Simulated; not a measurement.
SnTe2:
```xyz
3
Lattice="2.0696 1.1949 6.1623 -2.0696 1.1949 6.1623 0.0000 -2.3898 6.1623" Properties=species:S:1:pos:R:3 pbc="T T T"
Sn     0.0000     0.0000     0.0000
Te     0.0000     0.0000     4.3441
Te     0.0000     0.0000    14.1429
```

Relaxed with PBE+D3(BJ). Special points in fractions of this cell's reciprocal vectors: Γ (0.000, 0.000, 0.000); T (0.500, 0.500, 0.500); H2 (0.808, 0.192, 0.500); H0 (0.500, -0.192, 0.192); L (0.500, 0.000, 0.000); S0 (0.346, -0.346, 0.000); S2 (0.654, 0.000, 0.346); F (0.500, 0.000, 0.500).

Question: List the band energies nearest the Fermi level at these points for DFT-PBE+D3(BJ) with PAW potentials.

Answer: In eV from the Fermi level; about four levels below and three above (degenerate sets whole), none deeper than 8.9 eV; points with the same levels are listed once.

```tsv
k	below	above
Γ	-0.45 -0.45 -0.24 0.00	2.89 2.89 2.93
T	-1.15 -1.15 -0.04 -0.04	2.37 2.49 3.01 3.01
H2	-3.59 -3.40 -1.50 -1.35	0.76 2.57 4.79
L	-3.05 -2.72 -2.02 -1.58	0.59 2.19 4.84
S0	-4.19 -2.90 -2.18 -0.96	0.66 3.30 4.12
F	-2.77 -2.02 -1.59 -0.06	0.12 2.62 3.02
```

Space group R-3m. A made-up cell: these elements were put on the sites of a structure type; neither database checked (COD, Materials Project) lists it. Whether it is the stable phase at ambient conditions was not checked. Symmetry was held in the PBE+D3(BJ) relaxation; its stability against distortions is not shown here. Scalar-relativistic: spin–orbit coupling is off unless named, which matters more the heavier the elements.

Potentials: the later of the program's two PAW sets.
